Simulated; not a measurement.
Input for the program (plane-wave DFT, PAW):

```yaml
crystal:
  lattice:
    - [3.285237696, 0.0, 0.0]
    - [-1.642618848, 2.8450993022, 0.0]
    - [0.0, 0.0, 8.7971285689]
  atoms:
    - { symbol: "Y", position: [0.0, 0.0, 0.0] }
    - { symbol: "Y", position: [0.0, 0.0, 0.5] }
    - { symbol: In, position: [0.66666667, 0.33333333, 0.25] }
    - { symbol: In, position: [0.33333333, 0.66666667, 0.75] }
    - { symbol: C, position: [0.66666667, 0.33333333, 0.75] }
    - { symbol: C, position: [0.33333333, 0.66666667, 0.25] }
basis:
  ecutwfc: 420
kpoints:
  mp_grid: { grid: [12, 12, 4] }
hamiltonian:
  xc: pbe
scf:
  occupations: { method: gaussian, width: 0.01 }
output:
  forces: true
  stress: true
  eigenvalues: true
```

Run as
```bash
dft run input.yaml --threads 1 --pin off --max-ram 1331MiB --backend cpu --events-out ev --progress --plain --runs-dir out
```

Computed with an electronic-structure code, DFT PBE, scalar-relativistic, plane waves, PAW.

From the run's log, abridged:

```
Pseudopotentials: kind: paw
Pseudopotential: Y, paw, valence charge 11, recommended cutoff 420 eV (normal)
Pseudopotential: In, paw, valence charge 13, recommended cutoff 420 eV (normal)
Pseudopotential: C, paw, valence charge 4, recommended cutoff 420 eV (normal)
Functional definition: PBE
Crystal: 6 atoms, lattice volume = 82.225 Å³
Basis set: ecut = 420 eV, 1625 PW (Γ), exchange–correlation on 48×48×120 points (8 copies of the dense FFT grid, shifted against one another)
Bands: 34, of which v1, the nominal top of the filled ones, is band 28 counted from 1 (27 counted from 0)
Symmetry: 24 space group operations
Space group: P63/mmc (ITA 194), of the structure as read, at distance tolerance 4.3e-5 Å
k-points: 57 of 576
Initial density: superposition of atomic densities (neutral atoms: chi_scale 0, normalization atom), corrected by the library's trained network
Initial wavefunctions: pseudopotential atomic-orbital guess
Functional: x = pbe(κ = 0.804, μ = 0.21951497), c = pbe(β = 0.06672455)
SCF iter   1: F=—  HF=-19385.496135 eV  |F-HF|=—  |Δ(HF+E_count)|=         —  Δρ=8.44e-3  dr2=1.08e-1  ethr=1.77e-3  ⟨swp⟩=7.4  Hψ=8590  notcnv=0
SCF iter   2: F=—  HF=-19385.473208 eV  |F-HF|=—  |Δ(HF+E_count)|=   2.29e-2  Δρ=4.11e-3  dr2=1.37e-2  ethr=1.92e-4  ⟨swp⟩=2.5  Hψ=2791  notcnv=0  defer=92
SCF iter   3: F=—  HF=-19385.470305 eV  |F-HF|=—  |Δ(HF+E_count)|=   2.90e-3  Δρ=1.72e-3  dr2=2.62e-3  ethr=2.45e-5  ⟨swp⟩=2.3  Hψ=2359  notcnv=0  defer=92
SCF iter   4: F=—  HF=-19385.469736 eV  |F-HF|=—  |Δ(HF+E_count)|=   5.69e-4  Δρ=2.07e-4  dr2=2.60e-5  ethr=4.68e-6  ⟨swp⟩=2.1  Hψ=2688  notcnv=0  defer=92
SCF iter   5: F=—  HF=-19385.469698 eV  |F-HF|=—  |Δ(HF+E_count)|=   3.82e-5  Δρ=4.10e-5  dr2=8.65e-7  ethr=4.65e-8  ⟨swp⟩=2.2  Hψ=3293  notcnv=0  defer=92
SCF iter   6: F=-19385.469698 eV  HF=-19385.469698 eV  |F-HF|=8.76e-9  |Δ(HF+E_count)|=   8.72e-8  Δρ=1.04e-5  dr2=5.71e-8  ethr=1.79e-10  ⟨swp⟩=10.7  Hψ=8768  notcnv=0
SCF 1 converged in 6 iterations: F = -19385.469698 eV  dr2 = 5.71e-8
SCF converged after 6 iterations
Free energy (F): -19385.469698 eV
Harris-Foulkes:  -19385.469698 eV  (|F-HF|=8.76e-9)
Internal energy: -19385.469646 eV  (E = F + TS)
E sigma→0 (E₀):  -19385.469672 eV
Entropy (-TS):   -0.000052 eV (-0.009 meV/atom)
Fermi energy:    17.426110 eV
--- Per-component energies (eV) ---
  E_band       = 111.832859
  E_kinetic    = 1325.334677
  E_local      = -2773.739692  (includes V_loc(G=0)·N_el)
  E_nonlocal   = 893.477923
  E_hartree    = 1068.287468
  E_xc         = -893.355217
  E_vxc        = -743.019798  (∫ρ·V_xc dr)
  E_paw        = -14159.868070  (= ΣΔE_a)
  E_vpaw       = -726.806255  (= ΣTr[D̂ρ^β])
  E_aug_tail   = 0.000077  (compensation charges beyond the density's cutoff)
  E_ewald      = -4845.606812
  E_smearing   = -0.000052  (= −TS)
--- Forces (eV/Å), atoms counted from 1 ---
  atom   1  Y      0.00000000     0.00000000     0.00000000
  atom   2  Y      0.00000000     0.00000000     0.00000000
  atom   3  In     0.00000000     0.00000000     0.00000000
  atom   4  In     0.00000000     0.00000000     0.00000000
  atom   5  C      0.00000000     0.00000000     0.00000000
  atom   6  C      0.00000000     0.00000000     0.00000000
--- Stress (GPa, compression-positive) ---
       91.631092       0.000000       0.000000
        0.000000      91.631092       0.000000
        0.000000       0.000000      24.603945
  P = ⅓ Tr σ = 69.2887 GPa (692.887 kbar)
--- Band table (eV; the first three rows and the last of 57) ---
  k-point 0: bands = ["-24.9825", "-24.9774", "-5.6684", "-5.4485", "-4.5319", "-4.5319", "-4.5290", "-4.5290", "0.3683", "0.5426", "1.1631", "1.1631", "1.1965", "1.1965", "2.1070", "2.1070", "2.1539", "2.1539", "3.8438", "4.7232", "10.4599", "12.9739", "15.2338", "16.5725", "16.5725", "16.7607", "17.1464", "17.1464", "18.6521", "19.2760", "19.2760", "19.5688", "19.5688", "20.2613"]
  k-point 1: bands = ["-24.9817", "-24.9781", "-5.6376", "-5.4822", "-4.5315", "-4.5315", "-4.5294", "-4.5294", "0.3972", "0.5202", "1.1679", "1.1679", "1.1915", "1.1915", "2.1139", "2.1139", "2.1471", "2.1471", "3.9518", "4.5685", "10.7714", "12.4729", "15.5905", "16.5933", "16.6394", "16.6394", "17.0377", "17.0377", "18.8794", "19.4098", "19.4098", "19.6098", "19.6098", "20.0232"]
  k-point 2: bands = ["-24.9799", "-24.9799", "-5.5614", "-5.5614", "-4.5305", "-4.5305", "-4.5305", "-4.5305", "0.4619", "0.4619", "1.1796", "1.1796", "1.1796", "1.1796", "2.1306", "2.1306", "2.1306", "2.1306", "4.2377", "4.2377", "11.5525", "11.5525", "16.1607", "16.1607", "16.8194", "16.8194", "16.8194", "16.8194", "19.4446", "19.4446", "19.6065", "19.6065", "19.6065", "19.6065"]
  k-point 56: bands = ["-24.8277", "-24.8277", "-5.2983", "-5.2983", "-5.2827", "-5.2827", "-5.2681", "-5.2681", "0.7578", "0.7578", "1.8078", "1.8078", "1.8515", "1.8515", "1.8801", "1.8801", "2.0454", "2.0454", "7.3609", "7.3609", "9.4735", "9.4735", "10.7557", "10.7557", "14.5088", "14.5088", "15.9368", "15.9368", "19.3735", "19.3736", "19.4244", "19.4244", "20.9984", "20.9984"]
```

The run converged.

Run time: the PBE single point behind this (6 atoms in its input) took 13 s of wall time on one thread (processor not recorded). The program was a development build.
